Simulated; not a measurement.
An input:

Input:
```yaml
crystal:
  lattice:
    - [5.4990222875, 0.0, 0.0]
    - [-2.7495111437, 4.7622929969, 0.0]
    - [0.0, 0.0, 5.0642633038]
  atoms:
    - { symbol: Hf, position: [0.0, 0.3333479367, 0.2562405706] }
    - { symbol: Hf, position: [0.3333479367, 0.3333479367, 0.7437594294] }
    - { symbol: Hf, position: [0.6666520633, 0.6666520633, 0.2562405706] }
    - { symbol: Hf, position: [0.0, 0.6666520633, 0.7437594294] }
    - { symbol: Hf, position: [0.3333479367, 0.0, 0.2562405706] }
    - { symbol: Hf, position: [0.6666520633, 0.0, 0.7437594294] }
    - { symbol: O, position: [0.0, 0.0, 0.0] }
kpoints:
  mp_grid: { grid: [9, 9, 8] }
  band_path:
    path:
      - [[0.0, 0.0, 0.0], [0.5, 0.0, 0.0], [0.3333333333, 0.3333333333, 0.0], [0.0, 0.0, 0.0], [0.0, 0.0, 0.5], [0.5, 0.0, 0.5], [0.3333333333, 0.3333333333, 0.5], [0.0, 0.0, 0.5]]  # Γ-M-K-Γ-A-L-H-A
      - [[0.5, 0.0, 0.5], [0.5, 0.0, 0.0]]  # L-M
      - [[0.3333333333, 0.3333333333, 0.5], [0.3333333333, 0.3333333333, 0.0], [0.3333333333, 0.3333333333, -0.5]]  # H-K-H_2
    npoints: 11
basis: { xc_grid: 2 }
hamiltonian:
  xc: pbesol
  pseudopotentials: { paw: { folder: ./paw }, kind: paw }
scf:
  n_extra_bands: 14
  convergence: { dr2_threshold: 0.0000000001 }
  occupations: { method: gaussian, width: 0.05 }
checkpoint: { write: metal.run }
output:
  forces: true
  stress: true
  eigenvalues: true
  cutoff_correction: 700 eV
  dos:
    e_range: [-15.0, 12.0]
    de: 0.05
    nscf_kmesh: { grid: [13, 13, 12] }
    projected: { site_lists: { cell: [Hf, O] } }
```

How many symmetry operations and irreducible k-points will the run report?

12 operations, 81 of 648 k-points.

With a cutoff of 420 eV, how many plane waves at Γ?

2603.

It took around 8 core-minutes (rough) on shared server cores.

Space group P-31m. The start of the workflow was typed in or built on a structure type; neither database checked (COD, Materials Project) lists it. Whether it is the stable phase at ambient conditions was not checked. Symmetry was held in the PBEsol relaxation; whether a distortion lowers the energy is not shown. No spin polarisation was allowed. Scalar-relativistic: spin–orbit coupling is off unless named, which matters more the heavier the elements.

Potentials: the earlier of the program's two PAW sets. The files were generated under PBE; for other functionals the program regenerates the frozen cores, and for LDA and PBEsol the local potential too.

The program is a plane-wave DFT code.
